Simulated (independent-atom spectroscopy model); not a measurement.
## BaAl₉Fe₂: electron backscattering and penetration

Material: BaAl₉Fe₂, density 3.785 g/cm³ (from a DFT-relaxed cell). Simulated by single-scattering Monte Carlo in a thick homogeneous target (6000 tracks per energy, so values carry statistical noise): Dirac partial-wave elastic cross sections of free atoms and continuous slowing down by the Joy-Luo formula, without straggling or secondary electrons. Tracks are followed down to 3 % of the beam energy or 100 eV, whichever is larger.

Beam tilt 0° from the normal.

```
beam (keV)  backscatter coefficient  mean exit energy / beam energy  depth holding 99 % of tracks (nm)  median deposition depth (nm)  radius holding 90 % of exits (nm)
         3                     0.26                            0.68                                110                            37                                 59
         5                     0.26                            0.68                                250                            83                                130
        25                     0.27                            0.67                               3500                          1100                               2100
```

Run: 0.97 s of CPU time on 1 thread of Intel(R) Xeon(R) Processor @ 2.60GHz (shared host), peak memory 0.87 GiB.
